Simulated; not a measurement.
Input file for the program:

Input:
```yaml
crystal:
  lattice:
    - [2.5220017025, 0.0, 0.0]
    - [-1.2610008512, 2.1841175427, 0.0]
    - [0.0, 0.0, 18.53284]
  atoms:
    - { symbol: C, position: [0.0, 0.0, 0.680556] }
    - { symbol: C, position: [0.0, 0.0, 0.763889] }
    - { symbol: C, position: [0.3333333333, 0.6666666667, 0.791667] }
    - { symbol: C, position: [0.3333333333, 0.6666666667, 0.875] }
    - { symbol: C, position: [0.6666666667, 0.3333333333, 0.902778] }
    - { symbol: C, position: [0.6666666667, 0.3333333333, 0.986111] }
    - { symbol: C, position: [0.3333333333, 0.6666666667, 0.013889] }
    - { symbol: C, position: [0.3333333333, 0.6666666667, 0.097222] }
    - { symbol: C, position: [0.6666666667, 0.3333333333, 0.125] }
    - { symbol: C, position: [0.6666666667, 0.3333333333, 0.208333] }
    - { symbol: C, position: [0.0, 0.0, 0.236111] }
    - { symbol: C, position: [0.0, 0.0, 0.319444] }
    - { symbol: C, position: [0.3333333333, 0.6666666667, 0.347222] }
    - { symbol: C, position: [0.3333333333, 0.6666666667, 0.430556] }
    - { symbol: C, position: [0.0, 0.0, 0.458333] }
    - { symbol: C, position: [0.0, 0.0, 0.541667] }
    - { symbol: C, position: [0.6666666667, 0.3333333333, 0.569444] }
    - { symbol: C, position: [0.6666666667, 0.3333333333, 0.652778] }
kpoints:
  mp_grid: { grid: [11, 11, 2] }
hamiltonian:
  xc: r2scan
  pseudopotentials: { kind: paw }
scf:
  occupations: { method: gaussian, width: 0.05 }
relax:
  f_tol: 0.02
  max_steps: 150
  cell: {}
output: { eigenvalues: true }
```

Output (shortened):

```
Pseudopotential: C, paw, valence charge 4
Functional definition: r2SCAN
Crystal: 18 atoms, lattice volume = 102.085 Å³
Basis set: ecut = 500 eV, 2605 PW (Γ), exchange–correlation on 80×80×576 points (64 copies of the dense FFT grid, shifted against one another)
Bands: 54, of which v1, the nominal top of the filled ones, is band 36 counted from 1 (35 counted from 0)
Symmetry: 12 space group operations
Space group: P-3m1 (ITA 164), of the structure as read, at distance tolerance 4.7e-5 Å
k-points: 32 of 242
SCF 1 converged in 9 iterations: F = -4527.778340 eV  dr2 = 7.26e-9
relax step   1: F+E_penalty+E_count = -4527.77834015 eV  Δ(F+E_penalty+E_count) = +0.000e0 eV  max|allowed force component| = 3.595e-1 eV/Å  Δτ_max = 0.0000 Å  P = -1.888 GPa  Ω = 102.085 Å³  (9 SCF iters, dr2 threshold 1.00e-7 eV, accepted)
Crystal: 18 atoms, lattice volume = 101.799 Å³
Basis set: ecut = 500 eV, 2607 PW (Γ), exchange–correlation on 80×80×576 points (64 copies of the dense FFT grid, shifted against one another)
the search or the solves at the SCF's close seem to have found levels that the self-consistency loop had missed (the run counts 1) …
SCF 2 converged in 7 iterations: F = -4527.809446 eV  dr2 = 5.43e-7
relax step   2: F+E_penalty+E_count = -4527.80944611 eV  Δ(F+E_penalty+E_count) = -3.111e-2 eV  max|allowed force component| = 4.515e-1 eV/Å  Δτ_max = 0.0168 Å  P = -0.798 GPa  Ω = 101.799 Å³  energy of the carried Pulay correction = +1.338e-4 eV  (7 SCF …
Crystal: 18 atoms, lattice volume = 101.745 Å³
SCF 3 converged in 5 iterations: F = -4527.819879 eV  dr2 = 2.83e-7
relax step   3: F+E_penalty+E_count = -4527.81987878 eV  Δ(F+E_penalty+E_count) = -1.043e-2 eV  max|allowed force component| = 2.370e-1 eV/Å  Δτ_max = 0.0029 Å  P = -0.522 GPa  Ω = 101.745 Å³  energy of the carried Pulay correction = +1.591e-4 eV  (5 SCF …
Crystal: 18 atoms, lattice volume = 101.647 Å³
SCF 4 converged in 6 iterations: F = -4527.823051 eV  dr2 = 7.04e-7
relax step   4: F+E_penalty+E_count = -4527.82305088 eV  Δ(F+E_penalty+E_count) = -3.172e-3 eV  max|allowed force component| = 1.250e-2 eV/Å  Δτ_max = 0.0040 Å  P = -0.059 GPa  Ω = 101.647 Å³  energy of the carried Pulay correction = +2.050e-4 eV  (6 SCF …
Crystal: 18 atoms, lattice volume = 101.634 Å³
SCF 5 converged in 5 iterations: F = -4527.823068 eV  dr2 = 4.82e-9
relax step   5: F+E_penalty+E_count = -4527.82306785 eV  Δ(F+E_penalty+E_count) = -1.697e-5 eV  max|allowed force component| = 3.804e-4 eV/Å  Δτ_max = 0.0002 Å  P =  0.000 GPa  Ω = 101.634 Å³  energy of the carried Pulay correction = +2.114e-4 eV  (5 SCF …
Crystal: 18 atoms, lattice volume = 101.634 Å³
SCF 6 converged in 5 iterations: F = -4527.822836 eV  dr2 = 2.87e-11
relax step   6: F+E_penalty+E_count = -4527.82283641 eV  Δ(F+E_penalty+E_count) = +2.314e-4 eV  max|allowed force component| = 4.808e-4 eV/Å  Δτ_max = 0.0000 Å  P = +0.003 GPa  Ω = 101.634 Å³  stress off target by 5.61e-3 GPa  SCF on the basis re-selected at …
SCF converged after 5 iterations
Stability not checked: this state was not tested for a lower state beside it, because too few of the mixer's solves of this state at the end of the SCF gave a …
Free energy (F): -4527.822836 eV
Harris-Foulkes:  -4527.822836 eV  (|F-HF|=5.46e-12)
Internal energy: -4527.822836 eV  (E = F + TS)
E sigma→0 (E₀):  -4527.822836 eV
Fermi energy:    15.851586 eV
--- Per-component energies (eV) ---
  E_band       = 276.126451
  E_kinetic    = 1660.099432
  E_local      = -1091.585299  (includes V_loc(G=0)·N_el)
  E_nonlocal   = 473.338977
  E_hartree    = 241.565760
  E_xc         = -863.572040
  E_vxc        = -1193.372643  (∫ρ·V_xc dr)
  E_paw        = -1813.124114  (= ΣΔE_a)
  E_vpaw       = -118.457144  (= ΣTr[D̂ρ^β])
  E_aug_tail   = 0.000076  (compensation charges beyond the density's cutoff)
  E_vtau       = 62.971434  (kinetic-family band-sum trace: ∫τ·v_τ [+ j·A + Jᵃ·Aᵃ] dr)
  E_ewald      = -3134.099701
  E_core_change = -0.445927  (= ΣΔE_core)
  E_smearing   =  0.000000  (= −TS)
  E_closure    =  0.000000  (closes the sum)
  Σ components = -4527.822836   (vs F -4527.822836, Δ=0.00e0)
--- Forces (eV/Å), atoms counted from 1 ---
  atom   1  C      0.00000000     0.00000000     0.00040281
  atom   2  C      0.00000000     0.00000000     0.00021342
  atom   3  C      0.00000000     0.00000000    -0.00006328
  atom   4  C      0.00000000     0.00000000    -0.00025829
  atom   5  C      0.00000000     0.00000000    -0.00030419
  atom   6  C      0.00000000     0.00000000    -0.00015781
  atom   7  C      0.00000000     0.00000000     0.00015781
  atom   8  C      0.00000000     0.00000000     0.00030419
  atom   9  C      0.00000000     0.00000000     0.00025829
  atom  10  C      0.00000000     0.00000000     0.00006328
  atom  11  C      0.00000000     0.00000000    -0.00021342
  atom  12  C      0.00000000     0.00000000    -0.00040281
  atom  13  C      0.00000000     0.00000000    -0.00014808
  atom  14  C      0.00000000     0.00000000    -0.00000541
  atom  15  C      0.00000000     0.00000000     0.00048078
  atom  16  C      0.00000000     0.00000000    -0.00048078
  atom  17  C      0.00000000     0.00000000     0.00000541
  atom  18  C      0.00000000     0.00000000     0.00014808
  max |Σ_I F_I| component: 8.79e-17 eV/Å
--- Stress (GPa, compression-positive) ---
        0.005608       0.000000       0.000000
        0.000000       0.005608       0.000000
        0.000000       0.000000      -0.002536
  P = ⅓ Tr σ = 0.0029 GPa (0.029 kbar)
--- Band table (eV; the first three rows and the last of 32) ---
  k-point 0: bands = ["-9.3786", "-9.0528", "-8.9961", "-7.9895", "-7.9509", "-6.2820", "-6.2387", "-4.1244", "-4.1198", "0.0459", "0.0541", "3.3354", "3.3927", "7.2710", "7.3034", "10.4501", "10.4501", "10.4507", "10.4507", "10.9285", "10.9285", "10.9610", …
  k-point 1: bands = ["-9.2954", "-9.2855", "-8.6114", "-8.5536", "-7.2120", "-7.1729", "-5.2208", "-5.1852", "-3.5073", "-0.7144", "1.5503", "1.6027", "5.2685", "5.3104", "9.2734", "9.2926", "10.3872", "10.3872", "10.6267", "10.6267", "10.6501", "10.6501", …
  k-point 2: bands = ["-9.1646", "-8.8393", "-8.7829", "-7.7782", "-7.7398", "-6.0749", "-6.0322", "-3.9267", "-3.9222", "0.2325", "0.2409", "3.4884", "3.5458", "7.3464", "7.3800", "9.3242", "9.4620", "9.7228", "9.9360", "10.0714", "10.1025", "10.3374", …
  k-point 31: bands = ["-2.4150", "-2.3451", "-2.1632", "-1.8949", "-1.6721", "-1.3774", "-1.1803", "-1.1350", "-0.8703", "0.5765", "0.6970", "0.7305", "1.1312", "1.3633", "1.7329", "2.0475", "2.1154", "2.5534", "3.2072", "3.2730", "3.5941", "3.9865", …
--- Relaxed structure (5 steps of the walk, 5 accepted, 1 SCFs on fresh bases) ---
  F+E_penalty+E_count = -4527.82283641 eV   max|allowed force component| = 4.808e-4 eV/Å   (the final SCF, on the basis selected at the relaxed cell)
  cell:  # Å, volume = 101.6338 Å³
    - [2.510752831092742, -2.8738741649740015e-11, 0.0]
    - [-1.2553764155214824, 2.1743757343643835, 0.0]
    - [0.0, 0.0, 18.616572712876284]
  atoms:
    - { symbol: C, position: [2.6684326026164794e-19, 2.668432602616472e-19, 0.6810466148241531] }
    - { symbol: C, position: [0.0, 0.0, 0.7637832807072088] }
    - { symbol: C, position: [0.3333333333333333, 0.6666666666666666, 0.7914286528561836] }
    - { symbol: C, position: [0.3333333333333333, 0.6666666666666666, 0.8741590507958266] }
    - { symbol: C, position: [0.6666666666666666, 0.33333333333333326, 0.9020001701899834] }
    - { symbol: C, position: [0.6666666666666666, 0.33333333333333326, 0.9859847957880701] }
    - { symbol: C, position: [0.3333333333333333, 0.6666666666666666, 0.014015204211930097] }
    - { symbol: C, position: [0.3333333333333333, 0.6666666666666666, 0.09799982981001669] }
    - { symbol: C, position: [0.6666666666666666, 0.33333333333333326, 0.1258409492041734] }
    - { symbol: C, position: [0.6666666666666666, 0.33333333333333326, 0.2085713471438166] }
    - { symbol: C, position: [0.0, 0.0, 0.23621671929279126] }
    - { symbol: C, position: [-2.668432602616479e-19, -2.668432602616474e-19, 0.3189533851758471] }
    - { symbol: C, position: [0.3333333333333333, 0.6666666666666666, 0.3467649514947844] }
    - { symbol: C, position: [0.3333333333333333, 0.6666666666666666, 0.43084273465120676] }
    - { symbol: C, position: [1.7916993958409537e-19, 1.7916993958409653e-19, 0.45866241970622146] }
    - { symbol: C, position: [-1.791699395840955e-19, -1.7916993958409616e-19, 0.5413375802937787] }
    - { symbol: C, position: [0.6666666666666666, 0.33333333333333326, 0.5691572653487933] }
    - { symbol: C, position: [0.6666666666666666, 0.33333333333333326, 0.6532350485052156] }
```

Cost: around 2.0 core-minutes (rough) on shared cores.

The start of the workflow was typed in or built on a structure type; the Crystallography Open Database copy checked does not list it. It is not the phase usual at ambient conditions (space group No. 194, 227). The r²SCAN relaxation kept the symmetry of its start; its stability against distortions is not shown here.

Potentials: the later of the program's two PAW sets.

The program is a plane-wave DFT code.
